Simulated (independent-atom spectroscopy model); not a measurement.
Data sheet for CsGdZnSe₃ from an independent-atom model

Density 5.439 g/cm³ (from a cell in the Crystallography Open Database); formula mass 592 g/mol; mass fractions Cs 22.4 %, Gd 26.5 %, Zn 11.0 %, Se 40.0 %.

**Electron mean free paths.** Computed with TPP-2M (inelastic) and free-atom Dirac partial waves (elastic, transport); the effective attenuation length for overlayers is L = λ(1 − 0.738 ω) with albedo ω = λ/(λ + λ_tr). The TPP-2M gap parameter is set to 0, which shortens the paths if the solid is an insulator. Both formulas are extrapolated above 2 keV.

TPP-2M valence count per formula unit: 40; free-electron plasmon energy 17.5 eV.

| energy (eV) | inelastic λ (nm) | elastic (nm) | transport (nm) | albedo | attenuation length (nm) |
| --- | --- | --- | --- | --- | --- |
| 100 | 0.517 | 0.455 | 1.76 | 0.227 | 0.430 |
| 243 | 0.788 | 0.650 | 2.03 | 0.280 | 0.625 |
| 500 | 1.26 | 0.900 | 3.21 | 0.282 | 1.00 |
| 600 | 1.44 | 0.986 | 3.82 | 0.274 | 1.15 |
| 1400 | 2.72 | 1.54 | 9.78 | 0.218 | 2.29 |
| 2000 | 3.61 | 1.87 | 15.4 | 0.190 | 3.10 |
| 5000 | 7.63 | 3.20 | 55.4 | 0.121 | 6.95 |
| 8000 | 11.3 | 4.32 | 112 | 0.092 | 10.6 |

**X-ray optical constants.** With n = 1 − δ + iβ, δ and β are computed by summing Henke factors over the formula unit; they are rough near edges. The attenuation length counts photoabsorption alone, and no critical angle is given where β exceeds 0.3 δ.

```tsv
hν (eV)	δ	β	attenuation length (μm)	critical angle (°)
72.6	1.523e-02	1.756e-02	0.0774	–
120	1.600e-02	2.166e-02	0.0380	–
676.8	1.177e-03	3.596e-04	0.405	–
907	7.050e-04	2.499e-04	0.435	–
2293.2	1.699e-04	5.040e-05	0.854	1.06
2984.3	1.032e-04	2.000e-05	1.65	0.823
4510.8	4.454e-05	4.567e-06	4.79	0.541
6403.8	2.211e-05	2.145e-06	7.18	0.381
12398.4	5.953e-06	3.930e-07	20.2	0.198
15500	3.961e-06	2.880e-07	22.1	0.161
```

The total electron density is 1.39 per Å³.

**X-ray fluorescence.** Simulated primary fluorescence of a thick homogeneous sample (Sherman equation, xraylib cascade cross sections); no secondary enhancement or detector response. Only a fixed set of main lines is modelled (Kα, Kβ; from Sc Lℓ, Lη, Lα, Lβ1-4,6,15, Lγ1-3; from Gd Mα and Mβ, which are rough), and Siegbahn partners within 80 eV are merged at their weighted mean. Lines under 1 keV or 0.3 % are left out.

Conditions: 8.048 keV photons, incidence 45°, take-off 45° from the surface.

| energy (keV) | assignment | relative intensity | depth (μm) |
| --- | --- | --- | --- |
| 1.185 | Gd Mα1,2 | 0.65 | 0.36 |
| 1.379 | Se Lα1,2 | 0.55 | 0.34 |
| 3.795 | Cs Lℓ | 0.90 | 1.6 |
| 4.142 | Cs Lη | 0.42 | 1.9 |
| 4.285 | Cs Lα1,2 | 29.4 | 2.0 |
| 4.620 | Cs Lβ1 | 18.1 | 2.3 |
| 4.690 | Cs Lβ3,4 | 6.4 | 2.3 |
| 4.935 | Cs Lβ2,15 | 5.6 | 2.5 |
| 5.281 | Cs Lγ1 | 2.9 | 2.4 |
| 5.362 | Gd Lℓ | 3.6 | 2.2 |
| 5.549 | Cs Lγ2,3 | 1.4 | 2.3 |
| 6.050 | Gd Lη | 1.5 | 2.6 |
| 6.054 | Gd Lα1,2 | 100.0 | 2.6 |
| 6.713 | Gd Lβ1 | 63.8 | 3.0 |
| 6.867 | Gd Lβ6 | 1.2 | 3.1 |
| 7.102 | Gd Lβ2,15 | 21.1 | 3.2 |
| 7.790 | Gd Lγ1 | 11.7 | 3.1 |

The depth is the 1/e sampling depth of each line in this geometry.
